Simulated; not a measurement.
Computed properties of MoN

MoN:
```yaml
crystal:
  lattice:
    - [0.00000, 2.16743, 2.16743]
    - [2.16743, 0.00000, 2.16743]
    - [2.16743, 2.16743, 0.00000]
  atoms:
    - { symbol: Mo, position: [0.00000, 0.00000, 0.00000] }
    - { symbol: N, position: [0.50000, 0.50000, 0.50000] }
```

Space group Fm-3m (No. 225), rock salt; conventional cell a = b = c = 4.335 Å, α = β = γ = 90.00°.

Method: PBE (plane waves, PAW). Geometry: relaxed at this level of theory. Other levels are named where they apply.

Cell and energy:

Volume per atom: 10.18 Å³
Density: 8.97 g/cm³
Formation energy from the elements (no fitted shifts): 0.000 eV/atom

Electronic structure:

Electronic character: metallic (no gap)
Density of states at the Fermi level: 0.90 states/eV per atom (mean over ±0.08 eV)
Gap with spin–orbit coupling: none (metallic)

Magnetism:

- Magnetic order = non-magnetic (starting moments vanished)

Mechanics:

* **Bulk modulus (Birch–Murnaghan fit)**: 328 GPa
* **Pressure derivative B′**: 4.5

The start of the workflow was typed in or built on a structure type; the Crystallography Open Database copy checked does not list it. COD files the formula under space group No. 186, so this cell is another polymorph or a model. Whether it is the stable phase at ambient conditions was not checked. The PBE relaxation kept the symmetry of its start; whether a distortion lowers the energy is not shown. The workflow began spin-polarised and lost its moments. The references are the lowest solids computed at this level, not always the standard phases (solids in place of the gases). Spin–orbit coupling is left out wherever it is not named.

Potentials: the earlier of the program's two PAW sets.
